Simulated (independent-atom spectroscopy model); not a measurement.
Model calculation of the specular X-ray reflectivity by Parratt recursion with Névot-Croce roughness and Henke factors; no beam divergence or background; θ is the grazing angle of incidence, not 2θ. Photon energy 8047.8 eV (λ = 1.5406 Å).

Q: A film of LiF lies on SiC (density 3.21 g/cm³, roughness 0.95 nm). What thickness, density and surface roughness give this curve?

(θ (°), log₁₀ R): (0.090, 0.00), (0.130, 0.00), (0.170, 0.00), (0.210, -0.01), (0.250, -0.18), (0.290, -0.86), (0.330, -1.47), (0.370, -2.71), (0.410, -2.24), (0.450, -2.10), (0.490, -2.38), (0.530, -3.06), (0.570, -3.31), (0.610, -2.95), (0.650, -2.96), (0.690, -3.29), (0.730, -3.91), (0.770, -3.86), (0.810, -3.60), (0.850, -3.65), (0.890, -4.00), (0.930, -4.53), (0.970, -4.41), (1.010, -4.20), (1.050, -4.28), (1.090, -4.61), (1.130, -5.07), (1.170, -4.96), (1.210, -4.79), (1.250, -4.87), (1.290, -5.19), (1.330, -5.59), (1.370, -5.51), (1.410, -5.38), (1.450, -5.46), (1.490, -5.76), (1.530, -6.11), (1.570, -6.07), (1.610, -5.97), (1.650, -6.07)

A: The curve was made with thickness 21.8 nm, density 2.45 g/cm³ and roughness 0.8 nm. In a fit the fringe spacing fixes the thickness, the fringe contrast the density (the film is lighter than the substrate, whose critical angle can dominate), and the decay at high angle the roughness. Three successive clear minima on this grid, from 1.13° to 1.53°, give λ/(2Δsin θ) ≈ 22 nm without a refraction correction.
